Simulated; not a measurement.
BaO:
```cif
data_BaO
_chemical_formula_sum 'Ba1 O1'
_space_group_name_H-M_alt 'P 1'
_space_group_IT_number 1
_cell_length_a 3.92008
_cell_length_b 3.92008
_cell_length_c 3.92008
_cell_angle_alpha 60.000
_cell_angle_beta 60.000
_cell_angle_gamma 60.000
loop_
_space_group_symop_operation_xyz
  'x, y, z'
loop_
_atom_site_label
_atom_site_type_symbol
_atom_site_fract_x
_atom_site_fract_y
_atom_site_fract_z
_atom_site_occupancy
Ba1 Ba 0.00000 0.00000 0.00000 1
O1 O 0.50000 0.50000 0.50000 1
```

This is the r²SCAN-relaxed structure.

Question: All from r²SCAN (plane waves, PAW), unless another level is named. Estimate the Young's modulus.

Answer: 96.1 GPa.

Question: Predict the vibrational entropy at 300 K.

Answer: 36.4 J/(K·mol of atoms).

Question: What about the elastic constants (relaxed ions, GPa)?

Answer: C11 = 132, C12 = 48.1, C44 = 34.5.

Question: Next, the zero-point energy?

Answer: 29.5 meV/atom.

Space group Fm-3m (rock salt). Symmetry was held in the r²SCAN relaxation; phonons on a q-mesh show no instability. Scalar-relativistic: spin–orbit coupling is off unless named, which matters more the heavier the elements.

Potentials: the later of the program's two PAW sets.
